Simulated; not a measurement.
# Computed properties of CoPt3

CoPt$_{3}$:
```cif
data_CoPt3
_chemical_formula_sum 'Co1 Pt3'
_space_group_name_H-M_alt 'P 1'
_space_group_IT_number 1
_cell_length_a 3.83126
_cell_length_b 3.83126
_cell_length_c 3.83126
_cell_angle_alpha 90.000
_cell_angle_beta 90.000
_cell_angle_gamma 90.000
loop_
_space_group_symop_operation_xyz
  'x, y, z'
loop_
_atom_site_label
_atom_site_type_symbol
_atom_site_fract_x
_atom_site_fract_y
_atom_site_fract_z
_atom_site_occupancy
Co1 Co 0.00000 0.00000 0.00000 1
Pt1 Pt 0.00000 0.50000 0.50000 1
Pt2 Pt 0.50000 0.00000 0.50000 1
Pt3 Pt 0.50000 0.50000 0.00000 1
```
The run is spin-polarised; directions of the spins, atom by atom: ↑ ↑ ↑ ↑.

Space group Pm-3m (No. 221), Cu3Au type; conventional cell a = b = c = 3.8313 Å, α = β = γ = 90.00°.

Method: the unnamed program at the PBEsol level (PAW). Geometry: relaxed at this level of theory. Other levels are named where they apply.

### Cell and energy

| Quantity | Result |
|---|---|
| Volume per atom | 14.06 Å³ |
| Density | 19.02 g/cm³ |
| Formation energy from the elements (no fitted shifts) | -0.050 eV/atom |

### Electronic structure

| Quantity | Value |
|---|---|
| Electronic character | metallic (no gap) |
| Density of states at the Fermi level | 1.4 states/eV per atom (mean over ±0.08 eV) |

### Magnetism

| Property | Value |
|---|---|
| Magnetic order | ferromagnetic |
| Net moment | 0.71 μB per atom |

### Mechanics

| Property | Value |
|---|---|
| Bulk modulus (Birch–Murnaghan fit) | 264 GPa |
| Pressure derivative B′ | 5.1 |
| Elastic constants (relaxed ions, GPa) | C11 = 370, C12 = 212, C44 = 134 |
| Mechanical stability | stable (all eigenvalues of C positive) |
| Hill bulk and shear moduli | 265 and 108 GPa |
| Young's modulus | 286 GPa |
| Poisson's ratio | 0.32 |
| Debye temperature from the elastic constants | 330 K |

Symmetry was held in the PBEsol relaxation. Spin order of the final state: ferromagnetic, chosen from 4 collinear starts compared on coarse meshes (ties went to the first, and starts can fall back to one state), not a proven ground state. As this level gives no gap, shear constants depend on the k-mesh and smearing (Fermi–Dirac, 0.1 eV here). The references are the lowest solids computed at this level, not always the standard phases. Scalar-relativistic: spin–orbit coupling is off unless named, which matters more the heavier the elements.

Potentials: the later of the program's two PAW sets.
